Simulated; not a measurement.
Pr3In:
```xyz
4
Lattice="5.0166 0.0000 0.0000 0.0000 5.0166 0.0000 0.0000 0.0000 5.0166" Properties=species:S:1:pos:R:3 pbc="T T T"
Pr     0.0000     2.5083     2.5083
Pr     2.5083     0.0000     2.5083
Pr     2.5083     2.5083     0.0000
In     0.0000     0.0000     0.0000
```
Starting moments (μB, in the order of the atoms Pr Pr Pr In): 2.9 2.9 2.9 -0.4.

Relaxed with r²SCAN. Special points in fractions of this cell's reciprocal vectors: Γ (0.000, 0.000, 0.000); X (0.000, 0.500, 0.000); M (0.500, 0.500, 0.000); R (0.500, 0.500, 0.500).

Problem. List the band energies nearest the Fermi level at these points for plane-wave PAW r²SCAN.

Solution. In eV from the Fermi level; about four levels below and three above (degenerate sets whole), none deeper than 8.9 eV; points with the same levels are listed once.

```tsv
k	below	above
Γ ↑	-0.40 -0.40 -0.40 -0.37	0.20 0.20 0.64 0.64 0.64
X ↑	-0.52 -0.36 -0.24 -0.24	0.20 0.38 0.67
M ↑	-0.34 -0.13 -0.04 -0.04	0.18 0.29 0.46 0.46
R ↑	-0.34 -0.34 -0.34 -0.29 -0.29 -0.29	0.62 0.62 0.62
Γ ↓	-6.28 -2.32 -0.21 -0.21	0.23 0.23 0.23
X ↓	-2.46 -0.95 -0.55 -0.55	0.66 1.27 1.88
M ↓	-5.01 -1.37 -1.37 -1.28	0.52 1.02 1.02
R ↓	-5.68 -0.11 -0.11 -0.11	0.13 0.13 0.13
```

Space group Pm-3m (Cu3Au type). The workflow started from an entry of the Crystallography Open Database (COD). Its standing as an ambient phase is unchecked. Symmetry was held in the r²SCAN relaxation; whether a distortion lowers the energy is not shown. The final state is ferromagnetic, the only order run, not a proven ground state. Caveat: open 4f shells can settle in a state that is not the lowest. Other orbital occupations within this spin state were not tried. No Hubbard U is applied. Scalar-relativistic: spin–orbit coupling is off unless named, which matters more the heavier the elements.

Potentials: the later of the program's two PAW sets.
